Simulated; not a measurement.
**AcSb, relaxed from a wurtzite start to space group P6_3/mmc (read at 0.02 Å)**

Level of theory: DFT, PBEsol, scalar-relativistic, no spin polarisation; plane waves to 600 eV with PAW datasets, 6×6×6 k-mesh, Gaussian smearing of 0.05 eV; PAW files: the program's generated set soft_2.

```
CELL_PARAMETERS angstrom
5.66898 0.00000 0.00000
-2.83449 4.90948 0.00000
0.00000 0.00000 6.64609
ATOMIC_POSITIONS crystal
Ac 0.66667 0.33333 0.06255
Ac 0.33333 0.66667 0.56255
Sb 0.66667 0.33333 0.56265
Sb 0.33333 0.66667 0.06265
```

The structure was built from a prototype; whether the compound forms in it isn't claimed.

```json
{"Space group": "P6_3/mmc (No. 194) at a tolerance of 0.01 Å", "Volume": "46.24 Å³/atom", "Band gap": "zero (semimetal)", "Density of states at the Fermi level": "about 0.0003 states/(eV·atom) (so small a value isn't resolved on this mesh)", "Formation energy from the elements (0 K, uncorrected)": "-0.92 eV/atom", "Bulk modulus (Birch–Murnaghan)": "39 GPa", "Pressure derivative B0′": "4.3"}
```

Estimate the f electrons (orthogonalised atomic orbitals) at this level of theory (PBEsol).

Ac 0.35.

Formal charges Ac³⁺, Sb³⁻ balance and leave closed shells on every ion, yet the run finds no gap: the anions' valence bands overlap the cations' empty bands. Semilocal functionals make gaps too small, by up to about 1 eV in such compounds, so the real crystal may have a narrow gap or be a semimetal.

Scalar-relativistic only: spin–orbit splittings of the heavy atoms' levels are missing. At this volume the filled and empty bands only touch, so this is a zero-gap semimetal rather than a metal, and a semilocal functional can cause such a touching.

Wall-clock times with 4 atoms in the input, where recorded: PBEsol fixed-volume relaxation (3 runs), 11 to 23 s each; PBEsol single point, 37 s. They ran on 4 threads of Intel Xeon 6975P-C (Granite Rapids). Launch command: `dft run input.yaml --threads 4 --pin off --max-ram 4096MiB --backend cpu --events-out ev --progress --plain --runs-dir out`. The times give a sense of scale, and aren't a controlled comparison. The hosts were shared, and the program was a development build.
